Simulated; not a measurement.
NiTe₂:
Space group P-3m1 (No. 164); a = b = 3.8851 Å, c = 5.3551 Å, α = β = 90.00°, γ = 120.00°

| atom | site | symmetry | x | y | z |
|---|---|---|---|---|---|
| Ni | 1a | -3m. | 0.0000 | 0.0000 | 0.0000 |
| Te | 2d | 3m. | 0.3333 | 0.6667 | 0.2448 |

This is the PBE-relaxed structure.

**Question.** All from the unnamed program at the PBE level (PAW), unless another level is named. Give the electronic character.

**Answer.** metallic (no gap).

**Question.** And the density of states at the Fermi level?

**Answer.** 0.54 states/eV per atom (mean over ±0.08 eV).

**Question.** Next, the formation energy from the elements (no fitted shifts)?

**Answer.** -0.22 eV/atom.

The workflow started from an entry of the Crystallography Open Database (COD). Its standing as an ambient phase is unchecked. The cell was relaxed with PBE under the symmetry of its start; its stability against distortions is not shown here. The workflow began spin-polarised and lost its moments. A crystal of weakly bound layers computed without a dispersion correction: the cell and the soft elastic constants depend strongly on that. The references are the lowest solids computed at this level, not always the standard phases. Spin–orbit coupling is left out wherever it is not named.

Potentials: the later of the program's two PAW sets.
